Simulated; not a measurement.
One stationary structure of Ti. Level of theory: PBEsol (plane waves to 420 eV, PAW, scalar-relativistic).

```cif
data_Ti2
_chemical_formula_sum 'Ti2'
_space_group_name_H-M_alt 'P 1'
_space_group_IT_number 1
_cell_length_a 2.90053
_cell_length_b 2.90053
_cell_length_c 4.59047
_cell_angle_alpha 90.000
_cell_angle_beta 90.000
_cell_angle_gamma 120.000
loop_
_space_group_symop_operation_xyz
  'x, y, z'
loop_
_atom_site_label
_atom_site_type_symbol
_atom_site_fract_x
_atom_site_fract_y
_atom_site_fract_z
_atom_site_occupancy
Ti1 Ti 0.33333 0.66667 0.25000 1
Ti2 Ti 0.66667 0.33333 0.75000 1
```

Q: Find the space group and the Wyckoff positions (tolerance 0.01 Å).

A: Space group P6₃/mmc (No. 194); a = 2.901 Å, b = 2.901 Å, c = 4.590 Å, α = 90.00°, β = 90.00°, γ = 120.00°

```
atom  site  symmetry       x       y       z
----  ----  --------  ------  ------  ------
Ti      2c      -6m2  0.3333  0.6667  0.2500
```

This is the hcp (Mg type).

Q: Give the shortest distances between elements (the closest pairs, up to four, under 3.6 Å).

A: Ti–Ti 2.84 Å.

Volume per atom: 16.72 Å³
Band gap: no gap (metallic)
Density of states at the Fermi level: about 0.94 states/eV/atom (0.05 eV Fermi–Dirac broadening, 18×18×10 k-mesh)

No spin polarisation in the result.

The run could not lose the symmetry of its start.

It was reached from a disturbed copy of a P6/mmm (No. 191) cell (AFLOW prototype A_hP1_191_a (A_f, as in Sn)), against which it lies -0.35 eV/atom.
